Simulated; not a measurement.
A starting guess for ZnSnN$_{2}$:

```yaml
crystal:
  lattice:
    - [1.57336, 0.90838, 5.20968]
    - [-1.57336, 0.90838, 5.20968]
    - [0.00000, -1.81676, 5.20968]
  atoms:
    - { symbol: Zn, position: [0.00000, 0.00000, 0.00000] }
    - { symbol: Sn, position: [0.50000, 0.50000, 0.50000] }
    - { symbol: N, position: [0.75853, 0.75853, 0.75853] }
    - { symbol: N, position: [0.24147, 0.24147, 0.24147] }
```

What pressure and largest force component does DFT-PBE with PAW potentials find here?

10.7 GPa and 1.46 eV/Å.

Cell and atoms are relaxed under the start's symmetry. What changes?

The volume grows by 3.7 % and the energy changes by -42 meV/atom; space group R-3m. Structure at the end of this first relaxation, on a coarse k-mesh:
```yaml
crystal:
  lattice:
    - [1.60139, 0.92456, 5.21270]
    - [-1.60139, 0.92456, 5.21270]
    - [0.00000, -1.84913, 5.21270]
  atoms:
    - { symbol: Zn, position: [0.00000, 0.00000, 0.00000] }
    - { symbol: Sn, position: [0.50000, 0.50000, 0.50000] }
    - { symbol: N, position: [0.75343, 0.75343, 0.75343] }
    - { symbol: N, position: [0.24657, 0.24657, 0.24657] }
```

The start of the workflow was typed in or built on a structure type; neither database checked (COD, Materials Project) lists it. Its standing as an ambient phase is unchecked. The PBE relaxation kept the symmetry of its start; whether a distortion lowers the energy is not shown. Its formation energy is positive at this level, so the cell may be metastable or incomplete. Spin–orbit coupling is left out wherever it is not named.

Potentials: the later of the program's two PAW sets.
